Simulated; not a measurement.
One crystal and one scan (scan of one atom of the cell) at two levels, PBE-D3(BJ) (plane waves to 420 eV, PAW, scalar-relativistic) and r2SCAN+rVV10 (plane waves to 500 eV, PAW, scalar-relativistic), each from its own relaxed cell and on its own mesh. The cell shown is that of PBE-D3(BJ).

Relaxed TaS$_{2}$ (CdI2 type):

```
CELL_PARAMETERS angstrom
      3.32882     0.00000     0.00000
     -1.66441     2.88285     0.00000
      0.00000     0.00000     5.78549
ATOMIC_POSITIONS crystal
  Ta 0.00000 0.00000 0.00000
  S  0.33333 0.66667 0.26700
  S  0.66667 0.33333 0.73300
```

In each cell atom 3 (S, nearest neighbour Ta at 2.466 Å; its periodic images, 3.3 Å or more away, move with it) moves by s·(0.000, 0.000, 1.000) (along Cartesian z), the rest being held.

Energies are smeared free energies. Spin-orbit coupling is left out, though Ta is heavy. TaS2 is run without spin polarisation. TaS2 was relaxed with its symmetry unable to fall. With partly filled bands, energies and forces of such displacements shift with the k mesh and the smearing. Percentages come from the unrounded values. Both scans cover s from -0.490 to 0.490 Å.

Results of PBE-D3(BJ):

- Lattice constant a (Å): 3.329
- Lattice constant c (Å): 5.785
- Relaxed volume (Å³/atom): 18.51
- Energy at s = 0.490 Å (meV/cell): 1995
- Force along the line at s = -0.490 Å (eV/Å): 4.305
- Force constant k = d²E/ds² at s = 0 (finite differences) (eV/Å²): 14.41
- Symmetry of the curve: not even: the positive side lies higher at ±0.490 Å
- Shape of the curve: a single well with its minimum at or next to zero displacement

Q: Estimate the r2SCAN+rVV10 values.

A: 
```tsv
quantity	r2SCAN+rVV10	PBE-D3(BJ) − r2SCAN+rVV10
Lattice constant a (Å)	3.366	-0.037 (-1.1 %)
Lattice constant c (Å)	5.954	-0.169 (-2.8 %)
Relaxed volume (Å³/atom)	19.48	-0.97 (-5.0 %)
Energy at s = 0.490 Å (meV/cell)	1974	+21 (+1.1 %)
Force along the line at s = -0.490 Å (eV/Å)	4.497	-0.192 (-4.3 %)
Force constant k = d²E/ds² at s = 0 (finite differences) (eV/Å²)	14.48	-0.07 (-0.5 %)
```

PBE-D3(BJ) gives the lower value for: lattice constant a; lattice constant c; relaxed volume; force along the line at s = -0.490 Å. They agree on: energy at s = 0.490 Å (within 1.5 %); force constant k = d²E/ds² at s = 0 (within 1.5 %). Both give the same symmetry of the curve: not even: the positive side lies higher at ±0.490 Å.

(For displaced atoms, the force is minus the slope of the energy, and its curvature is a force constant, which sets phonon frequencies.)
